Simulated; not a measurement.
CsEuCl3:
```
CsEuCl3
1.0
    5.63068     0.00000     0.00000
    0.00000     5.63068     0.00000
    0.00000     0.00000     5.63068
Cs Eu Cl
1 1 3
Cartesian
  0.00000   0.00000   0.00000
  2.81534   2.81534   2.81534
  2.81534   2.81534   0.00000
  0.00000   2.81534   2.81534
  2.81534   0.00000   2.81534
```
The run started spin-polarised and ended ferromagnetic.

Relaxed with r²SCAN.

**Question.** Give charges and volumes of the independent atoms from Bader basins, with the unnamed program at the r²SCAN level (PAW).

**Answer.** 

```
atom  Bader charge (e)  Bader volume (Å³)
----  ----------------  -----------------
Cs1              +0.90               43.5
Eu2              +1.58               19.8
Cl3              -0.83               37.6
```

Space group Pm-3m (cubic perovskite). The workflow started from a Materials Project entry (that database holds measured and hypothetical structures alike); the Crystallography Open Database copy checked does not list it. Its standing as an ambient phase is unchecked. The r²SCAN relaxation kept the symmetry of its start; its stability against distortions is not shown here. Magnetic state: ferromagnetic, chosen from 3 collinear starts compared on coarse meshes (ties went to the first, and starts can fall back to one state), not a proven ground state. Caveat: open 4f shells can settle in a state that is not the lowest. Other orbital occupations within this spin state were not tried. No Hubbard U is applied. Scalar-relativistic: spin–orbit coupling is off unless named, which matters more the heavier the elements.

Potentials: the later of the program's two PAW sets.
